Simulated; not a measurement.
TiPbO3:
```
CELL_PARAMETERS angstrom
      3.85469     0.00000     0.00000
      0.00000     3.85469     0.00000
      0.00000     0.00000     4.05338
ATOMIC_POSITIONS crystal
  Ti 0.50000 0.50000 0.45566
  Pb 0.00000 0.00000 0.98955
  O  0.50000 0.50000 0.89420
  O  0.50000 0.00000 0.38329
  O  0.00000 0.50000 0.38329
```

Cartesian axes are those of the cell as given.

**Question.** Give the high-frequency dielectric tensor and the Born effective charge tensors of the independent atoms from DFPT, LDA in a plane-wave PAW code.

**Answer.** 
ε∞:
```
7.63  0.00  0.00
0.00  7.63  0.00
0.00  0.00  7.08
```
Z* of atom 1 (Ti), rows: field, columns: displacement, in e:
```
6.36  0.00  0.00
0.00  6.36  0.00
0.00  0.00  5.50
```
Z* of atom 2 (Pb), rows: field, columns: displacement, in e:
```
3.81  0.00  0.00
0.00  3.81  0.00
0.00  0.00  3.53
```
Z* of atom 3 (O), rows: field, columns: displacement, in e:
```
-2.22   0.00   0.00
 0.00  -2.22   0.00
 0.00   0.00  -4.63
```
Z* of atom 4 (O), rows: field, columns: displacement, in e:
```
-2.66   0.00   0.00
 0.00  -5.28   0.00
 0.00   0.00  -2.20
```

Space group P4mm. The LDA relaxation kept the symmetry of its start. No spin polarisation was allowed. Scalar-relativistic: spin–orbit coupling is off unless named, which matters more the heavier the elements.

Potentials: the later of the program's two PAW sets.
